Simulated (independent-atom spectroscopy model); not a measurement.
## X-ray reflectivity of Rh / MgO

Simulated: specular X-ray reflectivity by Parratt recursion with Névot-Croce roughness and Henke factors; no beam divergence or background; θ is the grazing angle of incidence, not 2θ. Photon energy 6930.3 eV; layers from the top.

```
layer  density (g/cm³)  thickness (nm)  roughness of its top (nm)
   Rh            11.17            45.5                       0.64
  MgO             3.58       substrate                       0.59
```

```
θ (°)  log₁₀ R
 0.08    -0.01
 0.11    -0.02
 0.14    -0.03
 0.17    -0.03
  0.2    -0.04
 0.23    -0.05
 0.26    -0.05
 0.29    -0.06
 0.32    -0.07
 0.35    -0.08
 0.38    -0.10
 0.41    -0.11
 0.44    -0.14
 0.47    -0.18
  0.5    -0.25
 0.53    -0.42
 0.56    -0.67
 0.59    -0.87
 0.62    -1.12
 0.65    -1.17
 0.68    -1.40
 0.71    -1.51
 0.74    -1.51
 0.77    -1.88
  0.8    -1.73
 0.83    -1.84
 0.86    -2.22
 0.89    -1.97
 0.92    -2.09
 0.95    -2.53
 0.98    -2.23
 1.01    -2.27
 1.04    -2.77
 1.07    -2.53
  1.1    -2.43
 1.13    -2.89
 1.16    -2.90
 1.19    -2.61
 1.22    -2.89
 1.25    -3.33
 1.28    -2.87
 1.31    -2.92
 1.34    -3.52
 1.37    -3.26
  1.4    -3.03
 1.43    -3.40
 1.46    -3.79
 1.49    -3.27
 1.52    -3.34
 1.55    -4.00
 1.58    -3.69
 1.61    -3.43
 1.64    -3.78
 1.67    -4.30
  1.7    -3.70
 1.73    -3.71
 1.76    -4.36
 1.79    -4.20
 1.82    -3.83
 1.85    -4.09
```

The reflectivity stays below one half from 0.53° on. Away from its ends the grid shows 11 minima deeper than 0.02 in log₁₀ R, and log₁₀ R is -4.1 at 1.85°. Above the critical angle this step would barely resolve the fastest fringes.
